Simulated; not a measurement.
Mg:
```yaml
crystal:
  lattice:
    - [0.00000, 4.12689, 4.12689]
    - [4.12689, 0.00000, 4.12689]
    - [4.12689, 4.12689, 0.00000]
  atoms:
    - { symbol: Mg, position: [0.75000, 0.75000, 0.75000] }
    - { symbol: Mg, position: [0.50000, 0.50000, 0.50000] }
    - { symbol: Mg, position: [0.12500, 0.62500, 0.12500] }
    - { symbol: Mg, position: [0.12500, 0.12500, 0.12500] }
    - { symbol: Mg, position: [0.62500, 0.12500, 0.12500] }
    - { symbol: Mg, position: [0.12500, 0.12500, 0.62500] }
```

Relaxed with r²SCAN.

### Question
Map the electron localisation function on the plane through (0.125, 0.625, 0.125) spanned by u = [1, 1, 0] and v = [1, -1, 0] in lattice vectors, from r²SCAN (plane waves, PAW).

### Answer
x is the fraction of u, y of v (the angle between them is 90°; rows are the nearest grid lines); atoms in the plane: Mg at (0.00, 0.00), Mg at (0.50, 0.50), Mg at (0.25, 0.75), Mg at (0.75, 0.25), Mg at (0.00, 0.50), Mg at (0.50, 0.00).
```
y \ x   0.000  0.100  0.175  0.275  0.375  0.450  0.550  0.625  0.725  0.825  0.900   1.00
------  -----  -----  -----  -----  -----  -----  -----  -----  -----  -----  -----  -----
1.00    0.074  0.062  0.548  0.481  0.371  0.365  0.366  0.372  0.481  0.548  0.062  0.074
0.931   0.323  0.165  0.441  0.098  0.517  0.254  0.267  0.391  0.508  0.525  0.097  0.323
0.862   0.075  0.575  0.072  0.185  0.628  0.069  0.045  0.481  0.488  0.504  0.350  0.075
0.759   0.612  0.749  0.110  0.191  0.587  0.726  0.566  0.525  0.473  0.491  0.541  0.612
0.690   0.214  0.717  0.061  0.343  0.619  0.505  0.323  0.513  0.478  0.496  0.501  0.214
0.621   0.172  0.478  0.128  0.082  0.615  0.058  0.048  0.462  0.493  0.507  0.268  0.172
0.552   0.233  0.111  0.503  0.212  0.471  0.319  0.330  0.371  0.510  0.531  0.076  0.233
0.448   0.233  0.076  0.531  0.510  0.372  0.333  0.320  0.473  0.211  0.503  0.113  0.233
0.379   0.172  0.268  0.507  0.493  0.462  0.049  0.059  0.614  0.081  0.125  0.475  0.172
0.310   0.214  0.502  0.496  0.478  0.513  0.323  0.507  0.619  0.344  0.064  0.718  0.214
0.241   0.612  0.541  0.491  0.473  0.525  0.566  0.726  0.587  0.191  0.111  0.749  0.612
0.138   0.075  0.349  0.504  0.488  0.480  0.045  0.068  0.628  0.186  0.074  0.576  0.075
0.0690  0.323  0.098  0.525  0.508  0.391  0.264  0.251  0.516  0.098  0.442  0.167  0.323
0.000   0.074  0.062  0.548  0.481  0.371  0.365  0.366  0.372  0.481  0.548  0.062  0.074
```

The density is the valence pseudo-density with augmentation charge, so density and ELF within about 1 Å of a nucleus are not all-electron values.

Space group Fd-3m. The start of the workflow was typed in or built on a structure type; neither database checked (COD, Materials Project) lists it. It is not the phase usual at ambient conditions (space group No. 194). Symmetry was held in the r²SCAN relaxation; whether a distortion lowers the energy is not shown.

Potentials: the earlier of the program's two PAW sets. The files were generated under PBE; for other functionals the program regenerates the frozen cores, and for LDA and PBEsol the local potential too.
